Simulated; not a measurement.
Rough cost of magnetic runs on ThCo₅ (P6/mmm), 4 threads of Intel(R) Xeon(R) Platinum 8488C (Sapphire Rapids), on a shared host.

```
Th Co
1.0
     4.99900    0.00000    0.00000
    -2.49950    4.32926    0.00000
     0.00000    0.00000    4.00150
Th Co
1 5
Direct
  0.00000 0.00000 0.00000
  0.50000 0.00000 0.50000
  0.50000 0.50000 0.50000
  0.00000 0.50000 0.50000
  0.33333 0.66667 0.00000
  0.66667 0.33333 0.00000
```

```
                                                           run  functional, mesh  k points solved  bands  iterations  wall time (s)  peak memory (GiB)
                                    PAW: volume scaled by 0.98     PBEsol, 7×7×8               40     65          19            9.8               0.71
                                    PAW: volume scaled by 1.15     PBEsol, 7×7×8               40     65          22             12               0.77
                                     PAW: volume scaled by 1.2     PBEsol, 7×7×8               40     65          23             12               0.75
                                            LAPW: free moments     PBEsol, 7×7×8               40     84          23             77                1.5
              PAW: volume scaled by 1.06, no spin polarisation     PBEsol, 7×7×8               40     59           9            3.6               0.61
              PAW: volume scaled by 1.15, no spin polarisation     PBEsol, 7×7×8               40     59           9            2.7               0.62
                                 LAPW: volume scaled by 0.9405     PBEsol, 7×7×8               40     84          20             70                1.5
PAW: volume scaled by 0.9405, start moments a quarter as large     PBEsol, 7×7×8               40     60          29             14               0.69
                                  PAW: volume scaled by 0.9405     PBEsol, 7×7×8               40     65          21             11               0.72
```

(1) Roughly how much dearer is an iteration by LAPW than by PAW among the runs with the first row's mesh and spin treatment (collinear)?

Results:

(1) About 6 times (medians of wall time over iterations; times from a shared host are rough).
